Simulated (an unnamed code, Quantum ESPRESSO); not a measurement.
Given: the input of a run of the unnamed code on TiSe. The cell comes from a database or a generator and needn't be the stable form of this composition.

The input input.yaml:

```yaml
crystal:
  lattice:
    - [0.0, 3.10300365, 3.10300365]
    - [3.10300365, 0.0, 3.10300365]
    - [3.10300365, 3.10300365, 0.0]
  atoms:
    - { symbol: Ti, position: [0.0, 0.0, 0.0] }
    - { symbol: Se, position: [0.25, 0.25, 0.25] }
hamiltonian:
  xc: pbe
  pseudopotentials: { kind: paw }
kpoints:
  mp_grid: { grid: [8, 8, 8] }
scf:
  occupations: { method: fermi_dirac, width: 0.05 }
output:
  forces: true
  stress: true
  eigenvalues: true
```

Potentials or basis: unnamed-code PAW.

The run is started by

```bash
$ dft run input.yaml --threads 1 --pin off --max-ram 3584MiB --backend cpu --events-out ev --progress --plain --runs-dir out
```

Question: Set up the same calculation for Quantum ESPRESSO 7.5. Potentials or basis there: SSSP 1.3 efficiency PBE, cutoff 748 eV.

Answer: As run (cutoffs and basis follow the program's own potentials, and thresholds, step limits or extra output files can differ):

Contents of pw.in:

```
&CONTROL
  calculation = 'scf'
  prefix = 'pwscf'
  outdir = './tmp'
  pseudo_dir = './pseudo'
  tprnfor = .true.
  tstress = .true.
  disk_io = 'nowf'
/
&SYSTEM
  ibrav = 0
  nat = 2
  ntyp = 2
  ecutwfc = 55
  ecutrho = 440
  nbnd = 15
  occupations = 'smearing'
  smearing = 'fd'
  degauss = 0.00367493
/
&ELECTRONS
  conv_thr = 4d-10
  electron_maxstep = 120
  mixing_beta = 0.5
/
ATOMIC_SPECIES
Ti    47.8670 ti_pbe_v1.4.uspp.F.UPF
Se    78.9710 Se_pbe_v1.uspp.F.UPF
CELL_PARAMETERS angstrom
   0.0000000000    3.1030036500    3.1030036500
   3.1030036500    0.0000000000    3.1030036500
   3.1030036500    3.1030036500    0.0000000000
ATOMIC_POSITIONS crystal
Ti     0.0000000000    0.0000000000    0.0000000000
Se     0.2500000000    0.2500000000    0.2500000000
K_POINTS automatic
8 8 8 0 0 0
```

Potentials or basis: SSSP 1.3 efficiency PBE.

The run is started by

```bash
$ OMP_NUM_THREADS=1 pw.x -in pw.in > pw.out
```

Both were run:

|  | unnamed code | Quantum ESPRESSO |
| --- | --- | --- |
| Pressure | -9.9 GPa | -9.9 GPa |

The unnamed code's pressure holds a Pulay term of +0.01 GPa for its cutoff of 420 eV, which the other run lacks.

The potentials hold 28 and 18 valence electrons a cell.

Where the unnamed code's input types no cutoff or centring, it takes its own default and a Γ-centred mesh.

Pressure is positive in compression.

Wall-clock times with 2 atoms in the input: PBE single point in the unnamed code, 1.7 s on one thread of Intel Xeon at 2.3 GHz. Each time covers all that its run computed. The hosts were shared, so the times are rough. The unnamed code was a development build.
